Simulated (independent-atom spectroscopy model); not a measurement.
k-ratios are calculated against notional pure-element standards by Monte Carlo with 8000 tracks; absorption is included, secondary fluorescence is not, and H to Be give no line.

Question: At 10 keV and take-off angle 52.5° a compound of density 8.993 g/cm³ gives the k-ratios Ti Kα 0.250, Pd Lα 0.745. It holds only these elements. What is its simplest formula?

Answer: The composition follows by iterating the matrix correction: Ti₂Pd₃, with mass fractions Ti 23.1 %, Pd 76.9 %. The matrix corrections, mass fraction over k-ratio, are Ti 0.92, Pd 1.03; the escaping fractions of the generated X-rays are Ti 0.94, Pd 0.95.

Run: 0.25 s of CPU time on 1 thread of Intel(R) Xeon(R) Processor @ 2.60GHz (shared host), peak memory 0.87 GiB. The time includes the standards where they had not yet been cached.
